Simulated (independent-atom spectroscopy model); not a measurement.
# X-ray reflectivity of V / SiO₂

Calculated: specular X-ray reflectivity by Parratt recursion with Névot-Croce roughness and Henke factors; no beam divergence or background; θ is the grazing angle of incidence, not 2θ. Photon energy 17479.3 eV; layers from the top.

```
layer  density (g/cm³)  thickness (nm)  roughness of its top (nm)
    V             5.39            55.6                       0.51
 SiO₂              2.2       substrate                       0.44
```

(θ (°), log₁₀ R): (0.060, -0.01), (0.070, -0.01), (0.080, -0.01), (0.090, -0.02), (0.100, -0.02), (0.110, -0.02), (0.120, -0.03), (0.130, -0.04), (0.140, -0.06), (0.150, -0.27), (0.160, -0.53), (0.170, -0.84), (0.180, -1.13), (0.190, -1.22), (0.200, -1.22), (0.210, -2.02), (0.220, -1.36), (0.230, -1.83), (0.240, -2.04), (0.250, -1.64), (0.260, -2.22), (0.270, -2.27), (0.280, -1.89), (0.290, -2.39), (0.300, -2.64), (0.310, -2.12), (0.320, -2.44), (0.330, -3.11), (0.340, -2.37), (0.350, -2.48), (0.360, -3.41), (0.370, -2.70), (0.380, -2.56), (0.390, -3.21), (0.400, -3.17), (0.410, -2.71), (0.420, -3.02), (0.430, -3.80), (0.440, -2.98), (0.450, -2.97), (0.460, -3.77), (0.470, -3.41), (0.480, -3.06), (0.490, -3.43), (0.500, -4.09), (0.510, -3.29), (0.520, -3.31), (0.530, -4.15), (0.540, -3.72), (0.550, -3.37), (0.560, -3.74), (0.570, -4.45), (0.580, -3.60), (0.590, -3.60), (0.600, -4.40), (0.610, -4.08), (0.620, -3.67), (0.630, -3.98), (0.640, -4.88), (0.650, -3.93)

The reflectivity stays below one half from 0.16° on. Away from its ends the grid shows 14 minima deeper than 0.02 in log₁₀ R, and log₁₀ R is -3.9 at 0.65°. Above the critical angle this step would barely resolve the fastest fringes.
